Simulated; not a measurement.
Tm:
```
Tm
1.0
    3.41594     0.00000     0.00000
   -1.70797     2.95829     0.00000
    0.00000     0.00000     5.61869
Tm
2
Direct
  0.33333   0.66667   0.75000
  0.66667   0.33333   0.25000
```
Starting moments (μB, in the order of the atoms Tm Tm): 1.1 1.1.

Relaxed with LDA. Special points in fractions of this cell's reciprocal vectors: Γ (0.000, 0.000, 0.000); M (0.500, 0.000, 0.000); K (0.333, 0.333, 0.000); A (0.000, 0.000, 0.500); L (0.500, 0.000, 0.500); H (0.333, 0.333, 0.500).

Question: List the band energies nearest the Fermi level at these points for the unnamed program at the LDA level (PAW).

Answer: In eV from the Fermi level; about four levels below and three above (degenerate sets whole), none deeper than 8.9 eV; points with the same levels are listed once.

```csv
k,below,above
Γ ↑,-0.88 -0.88 -0.83 -0.82,1.39 2.87 2.95 2.95
M ↑,-0.92 -0.84 -0.80 -0.42,0.71 2.17 2.75
K ↑,-0.93 -0.12 -0.07 -0.07,0.17 1.92 1.92
A ↑,-0.90 -0.90 -0.90 -0.90 -0.83 -0.83,1.65 1.65 2.92 2.92 2.92 2.92
L ↑,-0.97 -0.97 -0.93 -0.93,0.68 0.68 2.33 2.33
H ↑,-1.00 -1.00 -0.97 -0.97,0.16 0.16 0.26 0.26
Γ ↓,-0.06 -0.06 -0.03 -0.02,1.43 2.89 2.98 2.98
M ↓,-0.02 -0.01 0.00 0.00,0.09 0.74 2.21
K ↓,-0.12 -0.07 -0.07 -0.02,0.01 0.01 0.01 0.01
A ↓,-0.03 -0.03 -0.03 -0.03 -0.02 -0.02,1.70 1.70 2.94 2.94 2.94 2.94
L ↓,-0.10 -0.10 -0.02 -0.02,0.01 0.01 0.72 0.72
H ↓,-0.16 -0.16 -0.07 -0.07,0.01 0.01 0.43 0.43 0.44 0.44
```

Space group P6_3/mmc (hcp (Mg type)). The cell was relaxed with LDA under the symmetry of its start. The final state is ferromagnetic, chosen from 2 collinear starts compared on coarse meshes (ties went to the first, and starts can fall back to one state), not a proven ground state. Textbook magnetic order: modulated, then ferrimagnetic on cooling. The 4f shell is in the valence, and the state reached may lie above the lowest one. The program gave a warning on the electronic state, which may not be the lowest. No Hubbard U is applied. Spin–orbit coupling is left out wherever it is not named.

Potentials: the earlier of the program's two PAW sets. The files were generated under PBE; for other functionals the program regenerates the frozen cores, and for LDA and PBEsol the local potential too.
